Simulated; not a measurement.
```yaml
crystal:
  lattice:
    - [5.1128029337, 0.0, 0.0]
    - [0.0, 5.1128029337, 0.0]
    - [0.0, 0.0, 3.53327634]
  atoms:
    - { symbol: Bi, position: [0.5, 0.5, 0.0] }
    - { symbol: Bi, position: [0.0, 0.0, 0.5] }
    - { symbol: O, position: [0.69206195, 0.30793805, 0.5] }
    - { symbol: O, position: [0.80793805, 0.80793805, 0.0] }
    - { symbol: O, position: [0.19206195, 0.19206195, 0.0] }
    - { symbol: O, position: [0.30793805, 0.69206195, 0.5] }
basis:
  ecutwfc: 420
  ecutrho_ratio: 4
kpoints:
  mp_grid: { grid: [4, 4, 6] }
hamiltonian:
  xc: pbe
scf:
  occupations: { method: gaussian, width: 0.05 }
output:
  forces: true
  stress: true
  eigenvalues: true
relax:
  f_tol: 0.03
  max_steps: 60
  cell: { stress_tol: 0.3 }
```

What does this input ask for?

It asks for a full relaxation of cell and atoms of BiO2 with PBE (scalar-relativistic), a cutoff of 420 eV (density cutoff 4 times that), a Γ-centred 4×4×6 mesh and Gaussian smearing of 0.05 eV, without spin polarisation. Stop at forces under 0.03 eV/Å and stress under 0.3 GPa, or after 60 steps. Forces, stress and eigenvalues are wanted.

How large is the problem?

54 valence electrons, 1867 plane waves at Γ (in the final cell), 16 symmetry operations and 24 irreducible k-points; it took 22 SCF iterations in all.

Launched as:
```sh
dft run input.yaml --threads 4 --pin off --max-ram 7168MiB --backend cpu --events-out ev --progress --plain --runs-dir out
```

About how long does the run take on 4 threads of Arm Neoverse V2, on a shared host, and how much memory does it need?

About 4.2 s, with a peak of 0.42 GiB.

The chain of runs began from a structure of the Materials Project database, expanded in volume; all values here are this work's own. Such entries can be computed or ordered models and not known phases.
